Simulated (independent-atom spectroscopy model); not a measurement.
## Microprobe k-ratios of Mn₂Hg₅

Material: Mn₂Hg₅, density 12.949 g/cm³ (from a cell in the Crystallography Open Database). k-ratios are calculated against notional pure-element standards by Monte Carlo with 8000 tracks; absorption is included, secondary fluorescence is not, and H to Be give no line.

Beam 20 keV at normal incidence, take-off angle 52.5°.

```tsv
line	mass share (%)	k-ratio	k / mass fraction	escaping fraction	mean depth (nm)
Mn Kα	9.9	0.108	1.09	0.88	190
Hg Mα	90.1	0.876	0.97	0.72	230
```

Run: 0.74 s of CPU time on 1 thread of Intel(R) Xeon(R) Processor @ 2.60GHz (shared host), peak memory 0.87 GiB. The time includes the standards where they had not yet been cached.
